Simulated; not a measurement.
A starting guess for MgTiNO:

```
CELL_PARAMETERS angstrom
      2.98894     0.00000     0.00000
      0.00000     2.98894     0.00000
      0.00000     0.00000    16.90800
ATOMIC_POSITIONS crystal
  Ti 0.00000 0.00000 0.00000
  N  0.50000 0.50000 0.00000
  Ti 0.50000 0.50000 0.12584
  N  0.00000 0.00000 0.12584
  Ti 0.00000 0.00000 0.25169
  N  0.50000 0.50000 0.25169
  Ti 0.50000 0.50000 0.37753
  N  0.00000 0.00000 0.37753
  Mg 0.00000 0.00000 0.50337
  O  0.50000 0.50000 0.50337
  Mg 0.50000 0.50000 0.62753
  O  0.00000 0.00000 0.62753
  Mg 0.00000 0.00000 0.75169
  O  0.50000 0.50000 0.75169
  Mg 0.50000 0.50000 0.87584
  O  0.00000 0.00000 0.87584
```

Spin-polarised; directions of the starting spins, atom by atom: ↑ 0 ↑ 0 ↑ 0 ↑ 0 0 0 0 0 0 0 0 0.

**Question.** What pressure and largest force component does PBE (plane waves, PAW) find here?

**Answer.** 3.8 GPa and 2.03 eV/Å.

**Question.** Cell and atoms are relaxed under the start's symmetry. What changes?

**Answer.** The volume grows by 2.1 % and the energy changes by -17 meV/atom; space group P4/nmm (from P4mm). Structure at the end of this first relaxation, on a coarse k-mesh:
```
CELL_PARAMETERS angstrom
      2.99185     0.00000     0.00000
      0.00000     2.99185     0.00000
      0.00000     0.00000    17.22923
ATOMIC_POSITIONS crystal
  Ti 0.00000 0.00000 0.00771
  N  0.50000 0.50000 0.00166
  Ti 0.50000 0.50000 0.12720
  N  0.00000 0.00000 0.12739
  Ti 0.00000 0.00000 0.25116
  N  0.50000 0.50000 0.25098
  Ti 0.50000 0.50000 0.37065
  N  0.00000 0.00000 0.37671
  Mg 0.00000 0.00000 0.50295
  O  0.50000 0.50000 0.50333
  Mg 0.50000 0.50000 0.62724
  O  0.00000 0.00000 0.62720
  Mg 0.00000 0.00000 0.75113
  O  0.50000 0.50000 0.75119
  Mg 0.50000 0.50000 0.87542
  O  0.00000 0.00000 0.87505
```

The start of the workflow was typed in or built on a structure type; neither database checked (COD, Materials Project) lists it. Its standing as an ambient phase is unchecked. The PBE relaxation kept the symmetry of its start; its stability against distortions is not shown here. The workflow began spin-polarised and lost its moments.

Potentials: the earlier of the program's two PAW sets.
